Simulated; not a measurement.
Data:

Ca3SbN:
```xyz
5
Lattice="4.8031 0.0000 0.0000 0.0000 4.8031 0.0000 0.0000 0.0000 4.8031" Properties=species:S:1:pos:R:3 pbc="T T T"
Ca     0.0000     2.4016     2.4016
Ca     2.4016     0.0000     2.4016
Ca     2.4016     2.4016     0.0000
Sb     0.0000     0.0000     0.0000
N      2.4016     2.4016     2.4016
```

This is the PBEsol-relaxed structure.

Problem. All from PBEsol (plane waves, PAW), unless another level is named. Predict the Bader charges.

Solution. Ca +1.31, Sb -1.97, N -1.96 e.

Problem. What about the electronic dielectric constant ε∞ (DFPT)?

Solution. 11.4.

Problem. Predict the Born charges (a third of the trace).

Solution. Ca +2.47, Sb -3.21, N -4.18 e.

Space group Pm-3m (anti-perovskite). The first step of the workflow began from a Materials Project structure, measured or hypothetical; the Crystallography Open Database copy checked does not list it. Whether it is the stable phase at ambient conditions was not checked. The PBEsol relaxation kept the symmetry of its start; its stability against distortions is not shown here. Scalar-relativistic: spin–orbit coupling is off unless named, which matters more the heavier the elements.

Potentials: the later of the program's two PAW sets.
